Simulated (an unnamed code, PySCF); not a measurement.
## Data sheet of HI (SMILES I)

**Molecular properties.** Dipole moment: 0.45 D (CAM-B3LYP/def2-TZVPD, PySCF) [1]. Dipole moment: 0.53 D (HF/def2-TZVPD, PySCF) [1]. Dipole moment: 0.41 D (PBE/def2-TZVPD, PySCF) [1]. Dipole moment: 0.41 D (PBE/def2-TZVPD, PySCF) [2]. Dipole moment: 0.47 D (r2SCAN/def2-TZVPD, PySCF) [2]. Highest occupied level: -9.24 eV (CAM-B3LYP/def2-TZVPD, PySCF) [1]. Highest occupied level: -10.54 eV (HF/def2-TZVPD, PySCF) [1]. Highest occupied level: -6.79 eV (PBE/def2-TZVPD, PySCF) [2]. Highest occupied level: -7.08 eV (r2SCAN/def2-TZVPD, PySCF) [2]. Mean static polarisability: 36.2 bohr³ (CAM-B3LYP/def2-TZVPD, PySCF) [1]. Mean static polarisability: 35.1 bohr³ (HF/def2-TZVPD, PySCF) [1]. Mean static polarisability: 37.5 bohr³ (PBE/def2-TZVPD, PySCF) [2]. Mean static polarisability: 37.6 bohr³ (PBE/def2-TZVPD, PySCF) [1]. Orbital gap: 9.19 eV (CAM-B3LYP/def2-TZVPD, PySCF) [1]. Orbital gap: 11.94 eV (HF/def2-TZVPD, PySCF) [1]. Orbital gap: 4.97 eV (PBE/def2-TZVPD, PySCF) [1]. Orbital gap: 5.00 eV (PBE/def2-TZVPD, PySCF) [2]. Orbital gap: 5.63 eV (r2SCAN/def2-TZVPD, PySCF) [2]. Atomisation energy: 79.9 kcal/mol (CCSD(T)/CBS(def2-TZVPP,def2-QZVPP) + [CCSDT(Q) - CCSD(T)]/def2-QZVPP + [CCSDTQ - CCSDT(Q)]/def2-TZVPP, the unnamed code) [3]. Atomisation energy De: 79.7 kcal/mol (CCSD(T)/CBS(def2-TZVPPD,def2-QZVPPD), the unnamed code) [4]. Dipole moment: 0.45 D (measured (NIST CCCBDB, as tabulated in the package chemicals)) [5]. Vertical ionisation energy (to the doublet): 10.68 eV (CCSD(T)/CBS(def2-TZVPPD,def2-QZVPPD), the unnamed code) [4].

[1] gas phase, geometry B3LYP-D3(BJ)/def2-TZVPD. [2] gas phase, geometry PBE0-D3(BJ)/def2-TZVPD. [3] electronic, to ground-state atoms. No spin-orbit coupling. [4] geometry B3LYP-D3(BJ)/def2-TZVP (unnamed code). Frozen core, no spin-orbit coupling. [5] gas phase.

Each value carries the errors of the level beside it; levels differ from row to row.
